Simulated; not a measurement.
K3IO (anti-perovskite, Pm-3m), the unnamed program at the PBE level (PAW), all energies at zero smearing, with the estimated change up to a 700 eV cutoff added, with one set of potentials and settings (totals compare only within such a set). Cell of 5 atoms (3 K, 1 I, 1 O): -12697.468 eV.

```tsv
element	reference phase	E (eV/atom)
K	Im-3m, 1 atoms in the cell	-1537.7858
I	Cmce, 4 atoms in the cell	-7512.9095
O	C2/m, 4 atoms in the cell, spin-polarised	-565.0000
```

Formation energy per atom, worked out: (-12697.468 − 3×(-1537.7858) − 1×(-7512.9095) − 1×(-565.0000))/5 = -1.240 eV/atom (-120 kJ per mol of atoms), at 0 K, without zero-point energy or fitted corrections.

The first step of the workflow began from a Materials Project structure, measured or hypothetical; the Crystallography Open Database files this formula in space group No. 221, but the cells were not matched. Its standing as an ambient phase is unchecked. Symmetry was held in the PBE relaxation; its stability against distortions is not shown here. The references are the lowest solids computed at this level, not always the standard phases (solids in place of the gases). Scalar-relativistic: spin–orbit coupling is off unless named, which matters more the heavier the elements.

Potentials: the later of the program's two PAW sets.
